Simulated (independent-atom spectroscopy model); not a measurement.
Photoelectron survey of Gd₂CBr

Material: Gd₂CBr, density 7.825 g/cm³ (from a DFT-relaxed cell). Peak areas are calculated for a homogeneous solid (computed cross sections, dipole angular factors, TPP-2M paths, tabulated binding energies of the elements, no chemical shifts). The TPP-2M gap parameter is set to 0, which shortens the paths if the solid is an insulator. At this photon energy non-dipole terms are ignored and TPP-2M is extrapolated. Listed are full shells bound by more than 14 eV, with kinetic energy above 150 eV and area above 1 % of the strongest (a doublet is listed only if both partners pass the cuts on binding and kinetic energy, and then whole if its stronger partner passes 1 %); Auger lines and the 2s levels of N, O and F are left out, and shallow levels are bands in real solids.

Conditions: photon energy 5414.7 eV, 54.7° between source and analyser.

| binding energy (eV) | assignment | relative intensity |
| --- | --- | --- |
| 20.0 | Gd 5p | 6.3 |
| 36.0 | Gd 5s | 2.6 |
| 142.6 | Gd 4d | 29.9 |
| 182.0 | Br 3p3/2 | 5.5 |
| 189.0 | Br 3p1/2 | 3.0 |
| 257.0 | Br 3s | 5.5 |
| 271.0 | Gd 4p3/2 | 27.2 |
| 286.0 | Gd 4p1/2 | 15.1 |
| 378.6 | Gd 4s | 14.0 |
| 1189.6 | Gd 3d5/2 | 80.2 |
| 1221.9 | Gd 3d3/2 | 58.1 |
| 1544.0 | Gd 3p3/2 | 100.0 |
| 1550.0 | Br 2p3/2 | 32.6 |
| 1596.0 | Br 2p1/2 | 17.6 |
| 1688.0 | Gd 3p1/2 | 53.0 |
| 1782.0 | Br 2s | 25.3 |
| 1881.0 | Gd 3s | 41.0 |

No peak is listed for C: its lines are not excited, lie outside the range or fall under the cut.
